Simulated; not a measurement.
**Is this NiOsC6N6 stable against decomposition?**

Method: DFT PBE, scalar-relativistic, plane waves, PAW. All cells share a 420 eV cutoff and Γ-centred k meshes spaced at most about 0.3 Å⁻¹ (about 0.25 or finer for metals, 2π included). Spin is collinear.

Energies over the elements count from the elements' standard structures at the same level (N₂ as a molecule), with no fitted energy shifts.

Temperature and zero-point effects are left out. These runs have no spin–orbit coupling, which can matter for Os. The reference form of C is held partly by dispersion forces, which this level lacks. Another magnetic order may lie lower.

The competitors are the elements and 8 reference phases of this chemical system (from databases or known types: C2N3, C3N4, CN, Ni3C, Ni3N, NiCN2, NiOs, OsN), relaxed at the same level; other known phases may be missing.

The candidate was reached from: cyanide-bridged rock-salt net of two metals, 0 guest cations a cell.

```yaml
crystal:
  lattice:
    - [0.00000, 5.08868, 5.08868]
    - [5.08868, 0.00000, 5.08868]
    - [5.08868, 5.08868, 0.00000]
  atoms:
    - { symbol: Ni, position: [0.50000, 0.50000, 0.50000] }
    - { symbol: Os, position: [0.00000, 0.00000, 0.00000] }
    - { symbol: C, position: [0.80098, 0.19902, 0.19902] }
    - { symbol: C, position: [0.19902, 0.80098, 0.19902] }
    - { symbol: C, position: [0.19902, 0.19902, 0.80098] }
    - { symbol: C, position: [0.19902, 0.80098, 0.80098] }
    - { symbol: C, position: [0.80098, 0.19902, 0.80098] }
    - { symbol: C, position: [0.80098, 0.80098, 0.19902] }
    - { symbol: N, position: [0.68618, 0.31382, 0.31382] }
    - { symbol: N, position: [0.31382, 0.68618, 0.31382] }
    - { symbol: N, position: [0.31382, 0.31382, 0.68618] }
    - { symbol: N, position: [0.31382, 0.68618, 0.68618] }
    - { symbol: N, position: [0.68618, 0.31382, 0.68618] }
    - { symbol: N, position: [0.68618, 0.68618, 0.31382] }
```

**Question.** Into what would it decompose?

**Answer.** Its formation energy is 0.471 eV/atom. The lowest competing mixture at this composition is this:

| phase | space group | source | share of atoms | ΔE_f (eV/atom) |
| --- | --- | --- | --- | --- |
| Ni | - | element | 0.0714 | -0.0004 |
| Os | - | element | 0.0714 | 0.000 |
| C | - | element | 0.4286 | -0.0002 |
| N₂ gas | - | element | 0.4286 | 0.000 |

The lowest database cells of Ni (-0.0004) and C (-0.0002) lie slightly below the reference, hence the non-zero entries.

The mixture lies at 0.000 eV/atom, and the candidate lies 0.47 eV/atom above it. The candidate matches no cell in the subsets of the Crystallography Open Database and the Materials Project at hand. Such a cell could exist only far from equilibrium. It carries parallel moments up to 0.4 μB.
